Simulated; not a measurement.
Zincblende CsI (r2SCAN geometry), in the program:

```
CELL_PARAMETERS angstrom
0.00000 4.37102 4.37102
4.37102 0.00000 4.37102
4.37102 4.37102 0.00000
ATOMIC_POSITIONS crystal
Cs 0.00000 0.00000 0.00000
I 0.25000 0.25000 0.25000
```

G0W0@PBE with 915 empty bands, a screening cutoff of 180 eV and a 4×4×4 mesh (PAW, contour deformation) gives 6.187 eV over the mesh points, from a PBE gap of 3.718 eV; it sums over 928 bands with 941 plane waves in the screening and a wave cutoff of 420 eV. No extrapolation in bands, cutoff or mesh was made for G0W0. (Calculated; spin-unpolarised; the phase may be known or hypothetical.)

Question: Estimate the gap with frequency model Godby-Needs pole.

Answer: 6.156 eV (-0.031 eV), from a Kohn-Sham gap of 3.718 eV.

Question: Estimate the gap with potentials of the kind norm-conserving, with them a wave cutoff of 952 eV.

Answer: 6.052 eV (-0.135 eV), from a Kohn-Sham gap of 3.716 eV.

Question: Estimate the gap with starting point r2SCAN, with them a wave cutoff of 500 eV.

Answer: 6.503 eV (+0.316 eV), from a Kohn-Sham gap of 4.286 eV.

No spin-orbit coupling is included; it can move band edges with weight on the heavy atoms by tenths of an eV.

Cost: 4 timed runs behind this (inputs of 2 atoms) took 24 to 62 s of wall time each, on one NVIDIA H100 GPU, with 2 threads of AMD EPYC 7R13 (Zen 3). The hosts were shared, and the program was a development build.
